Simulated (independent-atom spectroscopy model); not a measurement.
## Electron backscattering and penetration of BaHg₂

Material: BaHg₂, density 9.17 g/cm³ (from a DFT-relaxed cell). Simulated by single-scattering Monte Carlo in a thick homogeneous target (6000 tracks per energy, so values carry statistical noise): Dirac partial-wave elastic cross sections of free atoms and continuous slowing down by the Joy-Luo formula, without straggling or secondary electrons. Tracks are followed down to 3 % of the beam energy or 100 eV, whichever is larger.

Input settings:

```yaml
task: "sem"
elements: ["Ba", "Hg"]
counts: [1, 2]
density: 9.17   # g/cm^3
beam_energy: [5, 25, 50]   # keV
tilt: 70   # deg
```

Beam tilt 70° from the normal.

```
beam (keV)  backscatter coefficient  mean exit energy / beam energy  depth holding 99 % of tracks (nm)  median deposition depth (nm)  radius holding 90 % of exits (nm)
         5                     0.67                            0.82                                120                            26                                 69
        25                     0.71                            0.86                               1400                           350                                730
        50                     0.71                            0.87                               4200                          1100                               2100
```

Run: 1.1 s of CPU time on 1 thread of Intel(R) Xeon(R) Processor @ 2.60GHz (shared host), peak memory 0.87 GiB.
